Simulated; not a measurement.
Simulated powder pattern, Mo Kα, λ = 0.71073 Å (kinematic, ideal powder, no thermal factors, no anomalous dispersion; the 30 strongest lines at most, above 1 %, up to 2θ = 45°):

| 2θ (°) | d (Å) | I/Imax (%) |
|---|---|---|
| 8.95 | 4.556 | 7.7 |
| 9.69 | 4.206 | 3.6 |
| 10.56 | 3.863 | 82 |
| 14.48 | 2.820 | 32 |
| 15.41 | 2.650 | 8.2 |
| 17.04 | 2.398 | 100 |
| 17.45 | 2.343 | 21 |
| 18.24 | 2.242 | 10 |
| 19.46 | 2.103 | 7.8 |
| 22.43 | 1.827 | 16 |
| 23.14 | 1.772 | 3.9 |
| 23.36 | 1.755 | 24 |
| 24.26 | 1.691 | 13 |
| 24.33 | 1.686 | 6.7 |
| 25.77 | 1.594 | 9.9 |
| 27.07 | 1.519 | 9.6 |
| 27.39 | 1.501 | 24 |
| 29.19 | 1.410 | 21 |
| 30.59 | 1.347 | 18 |
| 31.12 | 1.325 | 17 |
| 31.98 | 1.290 | 22 |
| 32.04 | 1.288 | 9.6 |
| 32.88 | 1.256 | 5.4 |
| 34.00 | 1.216 | 5.2 |
| 34.47 | 1.199 | 11 |
| 35.32 | 1.171 | 14 |
| 39.08 | 1.063 | 8.2 |
| 43.83 | 0.952 | 3.6 |
| 43.85 | 0.952 | 4.5 |
| 44.42 | 0.940 | 4.0 |

The pattern belongs to a structure relaxed with DFT-r²SCAN with PAW potentials.

Pick the material that matches.
(A) NbCuN2, R-3m (Nb on 3b, Cu on 3a, N on 6c)
(B) B2O3, P3_121 (B on 6c, O on 6c, O on 3a)
(C) AlSi3C3N, P3m1 (Pearson symbol hP8)
(D) SiB12C2, R-3m (B on 18h, B on 18h, C on 6c, Si on 3b)

D, SiB12C2, R-3m (B on 18h, B on 18h, C on 6c, Si on 3b)

Give the lattice parameters.

a = 5.641 Å, c = 12.619 Å.

The start of the workflow was typed in or built on a structure type; neither database checked (COD, Materials Project) lists it. Whether it is the stable phase at ambient conditions was not checked. The cell was relaxed with r²SCAN under the symmetry of its start; its stability against distortions is not shown here.

Potentials: the earlier of the program's two PAW sets.
